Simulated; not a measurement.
**NaS₂: start and end of a relaxation**

The guess for NaS₂ was made by a generator: species swapped into a sheet modelled on a layer of LaP2, with Na on the La sites and S on the P sites. Its size is a rough estimate.

The sheet is periodic along a and b; c holds vacuum. Symmetry isn't written into the files.

start.cif

```cif
data_structure
_symmetry_space_group_name_H-M 'P 1'
_symmetry_Int_Tables_number 1
_cell_length_a 3.6486
_cell_length_b 3.6486
_cell_length_c 18.0000
_cell_angle_alpha 90.000
_cell_angle_beta 90.000
_cell_angle_gamma 120.000
_cell_volume 207.52
loop_
_atom_site_label
_atom_site_type_symbol
_atom_site_fract_x
_atom_site_fract_y
_atom_site_fract_z
_atom_site_occupancy
Na1 Na 0.00000 0.00000 0.50000 1
S1 S 0.66667 0.33333 0.58670 1
S2 S 0.33333 0.66667 0.41330 1
```

All numbers below come from an electronic-structure code, DFT PBE, scalar-relativistic, plane waves, PAW. Cutoff 420 eV, Gaussian smearing, Γ-centred meshes. In-plane cell and atoms relax first on a coarse mesh and then on a finer one. In metals the finer mesh still leaves noise of several meV/atom or more. The steps can't lower the symmetry of their start. No spin polarisation.

end.cif

```cif
data_structure
_symmetry_space_group_name_H-M 'P 1'
_symmetry_Int_Tables_number 1
_cell_length_a 2.8774
_cell_length_b 2.8774
_cell_length_c 32.7977
_cell_angle_alpha 90.000
_cell_angle_beta 90.000
_cell_angle_gamma 120.000
_cell_volume 235.17
loop_
_atom_site_label
_atom_site_type_symbol
_atom_site_fract_x
_atom_site_fract_y
_atom_site_fract_z
_atom_site_occupancy
Na1 Na 0.00000 0.00000 0.27441 1
S1 S 0.66667 0.33333 0.34275 1
S2 S 0.33333 0.66667 0.20607 1
```

The symmetry stays p-3m1 (No. 72). The area per atom shrinks by 37.8 %, from 3.8 to 2.4 Å². The shortest distance goes from 2.62 Å (Na–S) to 2.79 Å (Na–S). The energy falls by about 0.64 eV/atom (the start's value is from the coarse mesh). The program sets the height of the box itself, so the height of the cell differs between start and end.

| Property | Result |
| --- | --- |
| Layer group | p-3m1 (No. 72) |
| In-plane cell | a = 2.877 Å, b = 2.877 Å, γ = 120.0° |
| Area per atom | 2.39 Å² |
| Thickness between the outermost nuclei | 4.48 Å |
| Formation energy | +0.23 eV/atom |
| Gap on the 18×18×1 mesh of the 3-atom cell | 0 eV (a metal) |

Energies over the elements count from the elements' standard structures at the same level, with no fitted energy shifts. A positive value: parting into the elements would lower its energy.

The last run used Gaussian smearing of 0.10 eV. An odd number of electrons in the primitive cell allows no gap without spin; a larger cell or a magnetic state could open one. The reference form of S is held partly by dispersion forces, which this level lacks. A structure relaxed within its symmetry needn't be a true minimum. In all, the 4 runs took 94 s on 1 thread of Arm Neoverse V2, with other jobs on the host.
